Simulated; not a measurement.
MnO₂ in space group Fd-3m (No. 227; Mn on 16d, O on 32e) under volume change, plane-wave PAW r²SCAN, atoms relaxed at each volume in a fixed cubic cell.

```json
[
 {"V (Å³/atom)": "9.826", "E − E(relaxed) (meV/atom)": "37.2", "P (GPa)": "13.18", "gap on the k-mesh (eV)": "1.15"},
 {"V (Å³/atom)": "10.149", "E − E(relaxed) (meV/atom)": "15.8", "P (GPa)": "8.19", "gap on the k-mesh (eV)": "1.26"},
 {"V (Å³/atom)": "10.473", "E − E(relaxed) (meV/atom)": "…", "P (GPa)": "…", "gap on the k-mesh (eV)": "…"},
 {"V (Å³/atom)": "10.797", "E − E(relaxed) (meV/atom)": "0.0", "P (GPa)": "0.01", "gap on the k-mesh (eV)": "1.45"},
 {"V (Å³/atom)": "11.121", "E − E(relaxed) (meV/atom)": "3.4", "P (GPa)": "-3.33", "gap on the k-mesh (eV)": "1.53"},
 {"V (Å³/atom)": "11.445", "E − E(relaxed) (meV/atom)": "13.2", "P (GPa)": "-6.24", "gap on the k-mesh (eV)": "1.59"},
 {"V (Å³/atom)": "11.769", "E − E(relaxed) (meV/atom)": "…", "P (GPa)": "…", "gap on the k-mesh (eV)": "…"}
]
```

Task: What belongs in the gaps?

Result: 
- 10.473, E − E(relaxed) (meV/atom): 3.8
- 10.473, P (GPa): 3.82
- 10.473, gap on the k-mesh (eV): 1.36
- 11.769, E − E(relaxed) (meV/atom): 28.5
- 11.769, P (GPa): -8.77
- 11.769, gap on the k-mesh (eV): 1.64

Task: What does a third-order Birch–Murnaghan fit give for V₀, B₀ and B′?

Result: V₀ = 10.80 Å³/atom, B₀ = 119 GPa, B′ = 3.5.

Task: How does the gap respond to pressure near equilibrium?

Result: dE_g/d ln V ≈ 2.7 eV, so dE_g/dP = −(dE_g/d ln V)/B₀ ≈ -22 meV/GPa (for the gap sampled on this mesh).

The workflow started from a Materials Project entry (that database holds measured and hypothetical structures alike); the Crystallography Open Database copy checked does not list it. It is not the phase usual at ambient conditions (space group No. 136). The cell was relaxed with r²SCAN under the symmetry of its start; whether a distortion lowers the energy is not shown. Spin order of the final state: ferromagnetic, chosen from 2 collinear starts compared on coarse meshes (ties went to the first, and starts can fall back to one state), not a proven ground state. Other orbital occupations within this spin state were not tried. No Hubbard U is applied.

Potentials: the later of the program's two PAW sets.
